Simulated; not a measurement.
The relaxed structure here is a generated cell of Zn3P2: the first start was made by placing the elements on the sites of a structure type, and the end was not matched to a known phase here, so it may be hypothetical.

The end point of a relaxation of Zn3P2. Level of theory: r2SCAN (plane waves to 500 eV, PAW, scalar-relativistic).

```xyz
10
Lattice="6.0668 0.0000 0.0000 0.0000 6.0668 0.0000 0.0000 0.0000 4.8249" Properties=species:S:1:pos:R:3 pbc="T T T"
Zn     3.0334     3.0334     0.0000
Zn     0.0000     0.0000     0.0000
Zn     5.0588     2.0253     2.4125
Zn     2.0253     1.0081     2.4125
Zn     4.0415     5.0588     2.4125
Zn     1.0081     4.0415     2.4125
P      5.3088     2.2753     0.0000
P      2.2753     0.7581     0.0000
P      3.7915     5.3088     0.0000
P      0.7581     3.7915     0.0000
```

Task: Determine the symmetry and give the standard cell with its independent sites.

Result: Space group P4/mbm (No. 127); a = b = 6.067 Å, c = 4.825 Å, α = β = γ = 90.00°

```json
[
 {"atom": "Zn", "site": "2a", "symmetry": "4/m..", "x": "0.0000", "y": "0.0000", "z": "0.0000"},
 {"atom": "Zn", "site": "4h", "symmetry": "m.2m", "x": "0.3338", "y": "0.1662", "z": "0.5000"},
 {"atom": "P", "site": "4g", "symmetry": "m.2m", "x": "0.3750", "y": "0.1250", "z": "0.0000"}
]
```

Task: Give the shortest distances between elements (the closest pairs, up to four, under 3.6 Å).

Result: P–P 2.14 Å; P–Zn 2.40 Å; Zn–Zn 2.85 Å.

| Property | Value |
|---|---|
| Volume per atom | 17.76 Å³ |
| Density | 4.83 g/cm³ |
| Band gap | no gap (metallic) |
| Density of states at the Fermi level | about 0.41 states/eV/atom (0.05 eV Fermi–Dirac broadening, 8×8×10 k-mesh) |

No spin polarisation in the result.

The run could not lose the symmetry of its start: the end is stationary, and may be a saddle point rather than a minimum.
